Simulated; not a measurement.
# Which starts lead to the lowest W2O cell?

All numbers below come from DFT PBE, scalar-relativistic, plane waves, PAW. The screen uses 420 eV, coarse Γ-centred meshes (up to 0.6 Å⁻¹ on the start cell), Gaussian smearing of 0.2 eV, tolerances of 0.08 eV/Å and 0.8 GPa and 16 steps at most, with the symmetry of each start kept. No spin polarisation. Energies are free energies per atom, good to about 0.1 eV/atom between metallic cells, end volumes are rough, and groups of ends are read at 0.1 Å.

The candidates are structure types from databases with the species swapped and random cells on Wyckoff sites, with guessed sizes.

```
 #              made from                       sites  V start (Å³/atom)
 1  random sites (I4/mmm)                  W 4c; O 2a               15.2
 2       YPb2 cell (Cmcm)              W 4c, 4c; O 4c               14.2
 3       PdI2 cell (Pnnm)                  W 4g; O 2a               14.9
 4  random sites (P4/mmm)              W 1d, 1b; O 1c               15.5
 5     BiAu2 cell (Fd-3m)                 W 16d; O 8a               13.2
 6    random sites (Amm2)                  W 4e; O 2a               17.8
 7       ReW2 cell (Fmmm)                  W 8i; O 4a               13.5
 8     Fe2Si cell (P-3m1)          W 1a, 1b, 2d; O 2d               13.9
 9      Pb2O cell (Pn-3m)                  W 4b; O 2a               16.0
10    random sites (C2/m)                  W 4g; O 2a               15.1
11    Ag2Te cell (I4/mmm)                  W 4d; O 2a               14.5
12      Sc2C cell (P-3m1)                  W 2d; O 1b               15.9
13    random sites (P3m1)  W 1c, 1a, 1a, 1c; O 1a, 1b               15.1
14   random sites (P-3m1)              W 2d, 2d; O 2c               14.7
15     CdI2 cell (P6_3mc)              W 2a, 2b; O 2b               14.7
16    random sites (R-3m)              W 9e, 3b; O 6c               15.4
17  random sites (I4/mmm)                  W 4e; O 2b               14.5
18    WS2 cell (P6_3/mmc)                  W 4f; O 2c               12.4
19    random sites (P3m1)              W 1b, 1b; O 1a               16.4
20        TeSe2 cell (C2)                  W 4c; O 2b               14.9
21  random sites (P4/mmm)                  W 2h; O 1b               15.7
22       VS2 cell (P-3m1)                  W 2d; O 1a               13.1
23  random sites (P4_222)                  W 4o; O 2c               16.7
24    random sites (Fmmm)                  W 8i; O 4a               16.6
```

Problem. What does the screen give?

Solution. The lowest end, though stopped early, has space group P3m1 (No. 156) and 13.4 Å³/atom; only candidate 13 reaches it. The lowest start before relaxing, candidate 18, ends close behind. 1 other end lies within 0.1 eV/atom of it, so the top isn't resolved yet.

| # | E start (eV/atom) | E end (eV/atom) | end group | V end (Å³/atom) | finished | same end as |
| --- | --- | --- | --- | --- | --- | --- |
| 13 | 2.67 | 0.00 | P3m1 | 13.4 | stopped early | - |
| 18 | 0.65 | 0.08 | P6_3/mmc | 12.7 | yes | - |
| 17 | 1.58 | 0.18 | I4/mmm | 17.4 | stopped early | - |
| 20 | 2.09 | 0.20 | C2/m | 15.3 | stopped early | - |
| 15 | 1.06 | 0.21 | P6_3mc | 13.9 | stopped early | - |
| 22 | 0.94 | 0.25 | P-3m1 | 12.6 | yes | - |
| 12 | 1.41 | 0.28 | P-3m1 | 12.7 | yes | 22 |
| 23 | 0.70 | 0.35 | P4_222 | 15.5 | yes | - |
| 7 | 1.11 | 0.36 | Fmmm | 13.5 | yes | - |
| 8 | 1.33 | 0.45 | P-3m1 | 14.2 | yes | - |
| 2 | 1.42 | 0.48 | Cmcm | 13.8 | yes | - |
| 3 | 1.39 | 0.51 | Pnnm | 13.0 | yes | - |
| 19 | 2.16 | 0.52 | P3m1 | 15.4 | yes | - |
| 14 | 3.92 | 0.54 | P-3m1 | 13.0 | stopped early | - |
| 24 | 2.39 | 0.61 | I4/mmm | 12.2 | stopped early | - |
| 9 | 0.70 | 0.63 | Pn-3m | 14.8 | yes | - |
| 1 | 2.68 | 0.70 | I4/mmm | 14.8 | yes | - |
| 6 | 2.26 | 0.89 | Cmmm | 14.9 | yes | - |
| 16 | 2.98 | 0.97 | R-3m | 18.8 | yes | - |
| 10 | 7.34 | 1.09 | C2/m | 14.8 | stopped early | - |
| 21 | 2.47 | 1.11 | P4/mmm | 13.7 | yes | - |
| 4 | 1.51 | 1.32 | P4/mmm | 17.6 | yes | - |
| 11 | 1.58 | 1.57 | I4/mmm | 14.0 | yes | - |
| 5 | 2.78 | 2.26 | Fd-3m | 16.6 | yes | - |

Energies count from the lowest end; groups are read at 0.1 Å. Cells stopped early, at the step cap or the time limit, are upper bounds. Ends are matched loosely, so a merged end can be a slightly distorted copy, and ends listed apart can be strained forms of one structure.

Spin–orbit coupling, which can matter for W, is left out. A magnetic state wasn't ruled out in cells without spin, among them P-3m1, P4_222, Fmmm. The runs shown took about 17 CPU minutes on Arm Neoverse V1, a shared host. Some structure types and database cells were kept out of the candidates from the start, so a known form may be missing.
